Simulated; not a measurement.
Rb2CdI4 in space group P2_1/m (No. 11; Pearson symbol mP14) under volume change, the unnamed program at the LDA level (PAW), shape and atoms relaxed at each volume.

```json
[
 {"V (Å³/atom)": "37.253", "E − E(relaxed) (meV/atom)": "16.1", "P (GPa)": "1.54", "gap on the k-mesh (eV)": "2.46"},
 {"V (Å³/atom)": "38.481", "E − E(relaxed) (meV/atom)": "6.7", "P (GPa)": "0.93", "gap on the k-mesh (eV)": "2.49"},
 {"V (Å³/atom)": "39.709", "E − E(relaxed) (meV/atom)": "1.6", "P (GPa)": "0.43", "gap on the k-mesh (eV)": "2.54"},
 {"V (Å³/atom)": "40.937", "E − E(relaxed) (meV/atom)": "0.0", "P (GPa)": "0.00", "gap on the k-mesh (eV)": "2.57"},
 {"V (Å³/atom)": "42.166", "E − E(relaxed) (meV/atom)": "1.3", "P (GPa)": "-0.34", "gap on the k-mesh (eV)": "2.61"},
 {"V (Å³/atom)": "43.394", "E − E(relaxed) (meV/atom)": "5.0", "P (GPa)": "-0.60", "gap on the k-mesh (eV)": "2.65"},
 {"V (Å³/atom)": "44.622", "E − E(relaxed) (meV/atom)": "10.4", "P (GPa)": "-0.80", "gap on the k-mesh (eV)": "2.68"}
]
```

Question: What does a third-order Birch–Murnaghan fit give for V₀, B₀ and B′?

Answer: V₀ = 40.96 Å³/atom, B₀ = 12.3 GPa, B′ = 6.1.

Question: How does the gap respond to pressure near equilibrium?

Answer: dE_g/d ln V ≈ 1.3 eV, so dE_g/dP = −(dE_g/d ln V)/B₀ ≈ -100 meV/GPa (for the gap sampled on this mesh).

The first step of the workflow began from a Materials Project structure, measured or hypothetical; the Crystallography Open Database copy checked does not list it. Whether it is the stable phase at ambient conditions was not checked. The cell was relaxed with LDA under the symmetry of its start; whether a distortion lowers the energy is not shown. Spin–orbit coupling is left out wherever it is not named.

Potentials: the later of the program's two PAW sets.
